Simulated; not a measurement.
**Bi₂Te₃ at a changed volume — ²⁰⁹Bi NMR of the central transition**

Cell: a structure deposited in the COD, relaxed with PBE at fixed cell and then changed (volume scaled by 1.06, ions relaxed).

```
Bi Te
1.0
     2.23601    1.29096   10.36504
    -2.23601    1.29096   10.36504
     0.00000   -2.58192   10.36504
Bi Te
2 3
Direct
  0.39864 0.39864 0.39864
  0.60136 0.60136 0.60136
  0.00000 0.00000 0.00000
  0.21319 0.21319 0.21319
  0.78681 0.78681 0.78681
```

Atom numbers follow the list; atoms alike are taken as one site, whose name carries the number of the first.

All values are calculated (DFT, PBE, plane waves and PAW, scalar-relativistic, 420 eV cutoff, Γ-centred 12×12×12 k-points, Fermi–Dirac smearing 0.02 eV), not measured.

²⁰⁹Bi has I = 9/2 and Q = -516.0 mb (Pyykkö 2018); at 11.7 T its Larmor frequency is ν₀ = 81.5 MHz (from the bare nuclear moment; shielding lowers the observed one by a per cent or two). Only the quadrupole interaction is simulated: positions count from each site's isotropic chemical shift, and J coupling is left out, as are shift anisotropy and dipolar coupling, which fast spinning averages.

(1) What does the ²⁰⁹Bi spectrum (fast magic-angle spinning) show for each site?

## Answers

(1) 

| site | first shell | C_Q (MHz) | η | P_Q (MHz) | δ_QIS (ppm) | breadth (kHz) |
| --- | --- | --- | --- | --- | --- | --- |
| Bi | 6 Te at 3.09–3.28 Å | -15.8 | 0.00 | 15.8 | -52.0 | 9.08 |

δ_QIS = −(ν_Q²/30ν₀²)[I(I+1) − 3/4](1 + η²/3) × 10⁶ ppm with ν_Q = 3|C_Q|/[2I(2I−1)]; it falls as 1/B₀² in ppm, and the breadth as 1/B₀ in kHz.

An axis of threefold or higher order runs through Bi, so V_zz lies along it and η is zero.

Spin–orbit coupling is left out, which by the program's warning shifts gradients at and beside heavy atoms such as Bi by some per cent, and by up to a factor of two. Newer work puts Q(²⁰⁹Bi) near −420 mb, which would lower these couplings by about a fifth. With a gap of 0.3 eV on this mesh, the gradients can still move by some per cent as the k-mesh gets denser.

Time and hardware: the run behind this (5 atoms in its input) took 4.6 min on one thread of Intel Xeon Platinum 8259CL (Skylake/Cascade Lake), with a peak memory of 1.5 GiB. The command was `dft run input.yaml --threads 1 --pin off --max-ram 3072MiB --backend cpu --events-out ev --progress --plain --runs-dir out`. The host was shared with other jobs. The program was a development build.
